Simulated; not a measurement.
**MgH₄Cl₂O₂, settings compared**

Launch command:

```bash
dft run input.yaml --threads 1 --pin off --max-ram 2560MiB --backend cpu --events-out ev --progress --plain --runs-dir out
```

Input:

```yaml
crystal:
  lattice:
    - [3.685535, 4.254002, 0.0]
    - [3.685535, -4.254002, 0.0]
    - [0.540473, 0.0, -3.582172]
  atoms:
    - { symbol: Mg, position: [0.0, 0.0, 0.0] }
    - { symbol: Cl, position: [0.23723, 0.23723, 0.4412] }
    - { symbol: Cl, position: [0.76277, 0.76277, 0.5588] }
    - { symbol: O, position: [0.2342, 0.7658, 0.0] }
    - { symbol: O, position: [0.7658, 0.2342, 0.0] }
    - { symbol: H, position: [0.40955, 0.80195, 0.977] }
    - { symbol: H, position: [0.19805, 0.59045, 0.023] }
    - { symbol: H, position: [0.59045, 0.19805, 0.023] }
    - { symbol: H, position: [0.80195, 0.40955, 0.977] }
  symmetry: { tolerance: 0.0003 }
kpoints:
  mp_grid: { grid: [3, 3, 5], shift: [0, 0, 0] }
magnetization:
  spin_polarized: false
scf:
  occupations: { method: cold, width: 0.0482 }
hamiltonian:
  pseudopotentials: { kind: paw }
  xc: r2scan
basis:
  ecutwfc: 500
output:
  forces: true
  stress: true
  eigenvalues: true
```

Origin of the cell: a database entry, scaled a little.

Output of this run (shortened):

```
Pseudopotentials: kind: paw
Pseudopotential: Mg, paw, valence charge 10, recommended cutoff 500 eV (meta_gga), Mg.paw
Pseudopotential: Cl, paw, valence charge 7, recommended cutoff 500 eV (meta_gga), Cl.paw
Pseudopotential: O, paw, valence charge 6, recommended cutoff 500 eV (meta_gga), O.paw
Pseudopotential: H, paw, valence charge 1, recommended cutoff 500 eV (meta_gga), H.paw
Functional definition: r2SCAN
  exchange = r2scan_x(k0 = k0, k1 = k1, a1 = a1)
  correlation = r2scan_c
Crystal: 9 atoms, lattice volume = 112.325 Å³
Basis set: ecut = 500 eV, 2875 PW (Γ), exchange–correlation on 180×180×108 points (64 copies of the dense FFT grid, shifted against one another)
Bands: 29, of which v1, the nominal top of the filled ones, is band 20 counted from 1 (19 counted from 0)
[… 14 lines left out …]
Initial density: superposition of atomic densities (neutral atoms: chi_scale 0, normalization atom), corrected by the library's trained network
Functional: x = r2scan, c = r2scan; τ floored in thin density (d = 2e-4 eV/Å³)
SCF iter   1: F=—  HF=-5302.058580 eV  Δρ=5.58e-3  dr2=1.96e-2  dr2_τ=3.10e-1  defer=9
SCF iter   2: F=—  HF=-5301.987837 eV  S|Δr|=    0.00e0  Δρ=3.00e-3  dr2=4.29e-3  dr2_τ=5.01e-4  defer=46
SCF iter   3: F=—  HF=-5301.985274 eV  S|Δr|=    0.00e0  Δρ=8.51e-4  dr2=7.27e-4  dr2_τ=9.25e-5  defer=30
SCF iter   4: F=—  HF=-5301.985395 eV  S|Δr|=    0.00e0  Δρ=2.17e-4  dr2=3.82e-5  dr2_τ=6.90e-6  defer=30
SCF iter   5: F=—  HF=-5301.985404 eV  S|Δr|=    0.00e0  Δρ=5.65e-5  dr2=2.71e-6  dr2_τ=2.09e-7  defer=30
SCF iter   6: F=—  HF=-5301.985406 eV  S|Δr|=    0.00e0  Δρ=1.21e-5  dr2=1.55e-7  dr2_τ=2.01e-8  defer=30
SCF iter   7: F=-5301.985406 eV  HF=-5301.985406 eV  S|Δr|=    0.00e0  Δρ=2.97e-6  dr2=1.11e-8  dr2_τ=1.09e-9
SCF 1 converged in 7 iterations: F = -5301.985406 eV  dr2 = 1.11e-8
SCF converged after 7 iterations
Stability not checked: this state was not tested for a lower state beside it, because cold or Methfessel-Paxton smearing, or corrected tetrahedra, fill the levels in a way that the test cannot read (fill_not_monotonic; […]
Free energy (F): -5301.985406 eV
Harris-Foulkes:  -5301.985406 eV  (|F-HF|=5.37e-9)
Internal energy: -5301.985406 eV  (E = F + TS)
E sigma→0 (E₀):  -5301.985406 eV
Fermi energy:    3.236836 eV
--- Per-component energies (eV) ---
  E_band       = -578.509697
  E_kinetic    = 808.465117
  E_local      = -3556.336754  (includes V_loc(G=0)·N_el)
  E_nonlocal   = 254.710437
  E_hartree    = 1282.976449
  E_xc         = -417.834452
  E_vxc        = -572.360549  (∫ρ·V_xc dr)
  E_paw        = -1953.684904  (= ΣΔE_a)
  E_vpaw       = -113.460407  (= ΣTr[D̂ρ^β])
  E_aug_tail   = 0.000443  (compensation charges beyond the density's cutoff)
  E_vtau       = 34.520076  (kinetic-family band-sum trace: ∫τ·v_τ [+ j·A + Jᵃ·Aᵃ] dr)
  E_ewald      = -1719.918839
  E_core_change = -0.362904  (= ΣΔE_core)
  E_smearing   = -0.000000  (= −TS)
  Σ components = -5301.985406   (vs F -5301.985406, Δ=0.00e0)
--- Forces (eV/Å), atoms counted from 1 ---
[… 4 lines left out …]
  atom   5  O      0.000000    -0.582604     0.000000
  atom   6  H     -0.329214    -0.084592     0.150090
  atom   7  H      0.329214    -0.084592    -0.150090
  atom   8  H      0.329214     0.084592    -0.150090
  atom   9  H     -0.329214     0.084592     0.150090
  max |Σ_I F_I| component: 2.78e-17 eV/Å
--- Stress (GPa, compression-positive) ---
        1.627400      -0.000000       1.219960
       -0.000000       2.001400      -0.000000
        1.220004      -0.000000      -0.786232
  P = ⅓ Tr σ = 0.9475 GPa (9.475 kbar)
```

The same input was run again with these changes:

1. `kpoints.mp_grid.grid` [3, 3, 5] → [4, 4, 8]; `scf.occupations.method` cold → fermi_dirac; `scf.occupations.width` 0.0482 → 0.2
2. `magnetization` { spin_polarized: false } → { spin_polarized: true } (starts: ferro); typed moments: Mg1 3, Cl2 3, Cl3 1, O4 1, O5 3, H6 1, H7 2, H8 1, H9 1
3. `scf.eigensolver.kind` default → davidson; `hamiltonian.xc` r2scan → revpbe
4. `basis.xc_grid` default → 4; `scf.convergence.dr2_threshold` default → 1.0e-08

| run | end | SCF iterations | P (GPa) | max force component (eV/Å) | moment (μB) | ΔE(σ→0) (meV/atom) |
| --- | --- | --- | --- | --- | --- | --- |
| base | converged | 7 | 0.95 | 0.583 | – | 0 |
| 1 | converged | 7 | 0.94 | 0.582 | – | -0.06 |
| 2 | converged | 18 | 0.95 | 0.583 | 0.00 | 0.00 |
| 3 | converged | 6 | 4.77 | 0.407 | – | – |
| 4 | converged | 8 | 0.95 | 0.583 | – | 0.00 |

Energies are compared only where functional, datasets, charge and starting cell are the same.

Run 1: wide smearing.
Run 2: a starting moment was lost.

The base run ran for 6.2 s on 1 thread of Intel(R) Xeon(R) Platinum 8488C (Sapphire Rapids) (shared host), peak memory 0.67 GiB, from the program's own first density.
